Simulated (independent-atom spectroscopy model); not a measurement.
Model calculation of the refractive index n = 1 − δ + i β from Henke atomic scattering factors, independent atoms; the tables cover 30 eV to 30 keV.

The intended calculation: Nd₂Mn₃FeSi₄, density 6.309 g/cm³, photon energy 1486.7 eV.

Question: The run returned δ = 4.433e-05 and β = 1.562e-05. What was wrong with the input?

Answer: The density was typed ten times too small, and δ and β scale with it. The sound input gives δ = 4.433e-04 and β = 1.562e-04. The typed input was:

```yaml
formula: Nd2Mn3FeSi4
density: 0.6309   # g/cm3
photon_energy: 1486.7   # eV
```
